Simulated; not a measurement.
**Relaxing a structure of TaC**

The start is a randomly generated symmetric cell of TaC (space group No. 166). The structure is fully relaxed (lattice and positions, P = 0) with PBEsol (plane waves to 420 eV, PAW, scalar-relativistic). The first steps use a coarse 10×10×10 k-mesh.

Input geometry:
```yaml
crystal:
  lattice:
    - [1.41004, 0.81409, 3.38003]
    - [-1.41004, 0.81409, 3.38003]
    - [0.00000, -1.62817, 3.38003]
  atoms:
    - { symbol: C, position: [0.50000, 0.50000, 0.50000] }
    - { symbol: Ta, position: [0.00000, 0.00000, 0.00000] }
```

Q: Does the structure survive the relaxation? Give the final space group.

A: The space group goes from R-3m (No. 166) to Fm-3m (No. 225); the end is rock salt type, with 2 atoms in the primitive cell.

Q: How much energy is released per atom?

A: 1.19 eV/atom.

Q: How does the volume per atom move from start to end?

A: -6.0 %, from 11.64 to 10.94 Å³/atom.

Q: Is the relaxed structure metallic? Give its gap.

A: Zero (metallic).

Q: Give the final cell and atomic positions.

A: 
Space group Fm-3m (No. 225); a = 4.4400 Å, b = 4.4400 Å, c = 4.4400 Å, α = 90.00°, β = 90.00°, γ = 90.00°

| atom | site | symmetry | x | y | z |
|---|---|---|---|---|---|
| C | 4b | m-3m | 0.5000 | 0.5000 | 0.5000 |
| Ta | 4a | m-3m | 0.0000 | 0.0000 | 0.0000 |
(The calculation used a cell of 2 atoms; values per cell refer to that cell.)

Final values are on a 18×18×18 k-mesh of the relaxed cell. No spin polarisation in the result. The relaxed primitive cell holds an odd number of electrons. A magnetic state may lie lower.

The run could not lose the symmetry of its start.

All atoms sit on sites fixed by symmetry, so only the cell could relax.
